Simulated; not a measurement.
Relaxed bulk SrAlGe:

```cif
data_structure
_symmetry_space_group_name_H-M 'P-6m2'
_symmetry_Int_Tables_number 187
_cell_length_a 4.3307
_cell_length_b 4.3307
_cell_length_c 4.7558
_cell_angle_alpha 90.000
_cell_angle_beta 90.000
_cell_angle_gamma 120.000
_cell_volume 77.24
loop_
_atom_site_label
_atom_site_type_symbol
_atom_site_symmetry_multiplicity
_atom_site_Wyckoff_symbol
_atom_site_fract_x
_atom_site_fract_y
_atom_site_fract_z
_atom_site_occupancy
Sr1 Sr 1 a 0.00000 0.00000 0.00000 1
Al1 Al 1 f 0.66667 0.33333 0.50000 1
Ge1 Ge 1 d 0.33333 0.66667 0.50000 1
```

Miller indices refer to the conventional cell of P-6m2 (No. 187), a = 4.331 Å, b = 4.331 Å, c = 4.756 Å, α = 90.00°, β = 90.00°, γ = 120.00°.

The (100) slab of 9 planes, 10.0 Å thick with 15 Å of vacuum as cut; outer planes Ge (top) and Al (bottom).

Method: DFT PBE, scalar-relativistic, plane waves, PAW. Cutoff 420 eV; k points 8×7×1 on the computed 9-atom cell (Γ-centred); Gaussian smearing, width 0.10 eV; no spin polarisation. A dipole correction removes the field between periodic images along c.

The work function read from the bulk's Fermi level differs by 0.42 eV, so the slab's middle doesn't match the bulk reference (too thin, or relaxed to another structure or magnetic state).

With the atoms at the bulk's places:

- Surface energy (mean of both faces): 1.11 J/m²
- Work function: 4.79 eV (top), 4.48 eV (bottom)
- Dipole of the slab along +c, per cell: -0.04 e·Å

(1) What changes when all atoms relax within this surface cell and its symmetry?

Answers

(1) The energy falls by 0.087 J/m² a face, and the largest move is 0.51 Å.

```json
{
 "Surface energy (mean of both faces)": "1.02 J/m²",
 "Work function": "4.37 eV"
}
```

```tsv
plane (bottom to top)	atoms	spacing to next, bulk (Å)	relaxed (Å)	change (%)
1	Al	1.250	1.266	+1.3
2	Sr	1.250	1.309	+4.7
3	Ge	1.250	1.339	+7.1
4	Al	1.250	1.298	+3.9
5	Sr	1.250	1.233	-1.4
6	Ge	1.250	1.359	+8.7
7	Al	1.250	1.671	+33.7
8	Sr	1.250	0.777	-37.9
9	Ge
```

Wall time of the runs, where recorded: PBE single point (2 runs, 3 to 9 atoms), 20 to 72 s each; PBE cell relaxation (3 atoms), 86 s; PBE relaxation (9 atoms), 5.1 min. They ran on one thread (processor not recorded). Launch command of the longest: `dft run input.yaml --threads 1 --pin off --max-ram 3072MiB --backend cpu --events-out ev --progress --plain --runs-dir out`. The times give a sense of scale, and aren't a controlled comparison. The program was a development build.
